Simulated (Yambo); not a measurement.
BSE-type run in Yambo on LiOH (space group Aem2, No. 39, within 0.06 Å of P4/nmm), at finite momentum (a q point of the mesh, 1.48 1/Å).

Quantum ESPRESSO step (PBEsol, PseudoDojo standard norm-conserving files, scalar-relativistic):
```
&CONTROL
  calculation = 'nscf'
  pseudo_dir = './pseudo'
  outdir = './out'
/
&SYSTEM
  ibrav = 0
  nat = 6
  ntyp = 3
  ecutwfc = 84.0
  ecutrho = 336.0
  occupations = 'fixed'
  force_symmorphic = .true.
  nbnd = 33
/
&ELECTRONS
  conv_thr = 6.000000000000001e-09
  diago_full_acc = .true.
  diago_thr_init = 1e-08
/
ATOMIC_SPECIES
H 1.0080 H.upf
Li 6.9400 Li.upf
O 15.9990 O.upf
CELL_PARAMETERS angstrom
  4.088108257000   0.000000000000   0.000000000000
  0.000000000000   2.478476054000   2.478112115000
  0.000000000000  -2.478476054000   2.478112115000
ATOMIC_POSITIONS crystal
H   0.058372896000   0.445740732000   0.945740732000
H   0.941627104000   0.945740732000   0.445740732000
Li   0.500000000000   0.446509709400   0.446509709400
Li   0.500000000000   0.946509709400   0.946509709400
O   0.293967286400   0.446609558600   0.946609558600
O   0.706032713600   0.946609558600   0.446609558600
K_POINTS automatic
6 6 6 0 0 0
```

Yambo input:
```
rim_cut
optics
bse
bss
dipoles
em1s
RandQpts= 1000000
RandGvec= 1 Ry
FFTGvecs= 40 Ry
Chimod= "HARTREE"
BSKmod= "SEX"
BSEmod= "resonant"
BSSmod= "hs"
BSENGexx= 15 Ry
BSENGBlk= 3 Ry
% KfnQP_E
 3.125 | 1.0 | 1.0 |
%
% BSEQptR
 52 | 52 |
%
% BSEBands
 5 | 12 |
%
% BEnRange
 0.0 | 14.7 | eV
%
% BDmRange
 0.15 | 0.15 | eV
%
BEnSteps= 294
% BLongDir
 1.0 | 0.0 | 0.0 |
%
BSHayTrs= -0.02
BSSNEig= 24
WRbsWF
% BndsRnXs
 3 | 29 |
%
NGsBlkXs= 3 Ry
% LongDrXs
 1.0 | 1.0 | 1.0 |
%
```

From the report:

The dimension is k points × valence × conduction bands = 216 × 6 × 2 = 2592.
```
   [SLEPC] Approach                          : Krylov-Schur
   [SLEPC] Number of requested eigenvalues   :  24
   [SLEPC] Number of eigenvalues        [NEV]:  24
    [K] Dimension                                    :  2592
    [K] Bands                                        :   5  12
    [K] Exchange res                                 : yes
    [K] Correlation res                              : yes
    [K] W interaction is bare                        : no
    [K] RL vectors exchange                          :   337
    [K] RL vectors correlation                       :   37
    [W] Matrix size                                  :   37
    [W] Bands                                        :   3  29
    [W] Coulomb Cutoff                               : none
    [W] Hxc Kernel                                   : HARTREE
```
Lowest eigenvalues (eV; in brackets the number of states within 2 meV): 6.59 (1), 6.61 (1), 6.86 (1), 6.89 (1), 7.66 (2), 7.71 (1). They depend on the mesh, which isn't converged, and on the G0W0 scissor.

Geometry relaxed with PBE+D3(BJ).

The structure is a Materials Project entry; no match was found in the copy of COD used, and its stability was not checked.
